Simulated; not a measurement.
ZnS:
```
ZnS
1.0
    1.92321     1.11037     9.44842
   -1.92321     1.11037     9.44842
    0.00000    -2.22073     9.44842
Zn S
3 3
Direct
  0.00003   0.00003   0.00003
  0.77774   0.77774   0.77774
  0.55546   0.55546   0.55546
  0.91670   0.91670   0.91670
  0.47215   0.47215   0.47215
  0.69457   0.69457   0.69457
```

Relaxed with PBE. Special points in fractions of this cell's reciprocal vectors: Γ (0.000, 0.000, 0.000); T (0.500, 0.500, 0.500); H2 (0.824, 0.176, 0.500); H0 (0.500, -0.176, 0.176); L (0.500, 0.000, 0.000); S0 (0.338, -0.338, 0.000); S2 (0.662, 0.000, 0.338); F (0.500, 0.000, 0.500).

Problem. List the band energies nearest the valence-band maximum at these points for plane-wave PAW PBE.

Solution. In eV from the valence-band maximum; about four levels below and three above (degenerate sets whole), none deeper than 8.9 eV; points with the same levels are listed once.

```csv
k,below,above
Γ,-0.66 -0.66 -0.65 -0.65 -0.05 0.00 0.00,2.06 3.25 3.40
T,-0.24 -0.24 -0.23 -0.23,3.11 3.17 3.30
H2,-2.34 -2.11 -1.61 -1.37,4.50 4.63 5.38
L,-1.85 -1.84 -1.23 -0.84,3.34 3.88 4.04
S0,-2.38 -2.01 -1.68 -1.37,4.42 4.89 5.01
F,-1.78 -1.22 -1.21 -1.21,3.33 3.66 4.24
```

Space group R3m. The workflow started from a Materials Project entry (that database holds measured and hypothetical structures alike); the Crystallography Open Database files this formula in space group No. 160, but the cells were not matched. It is not the phase usual at ambient conditions (space group No. 186, 216). The PBE relaxation kept the symmetry of its start; whether a distortion lowers the energy is not shown.

Potentials: the later of the program's two PAW sets.
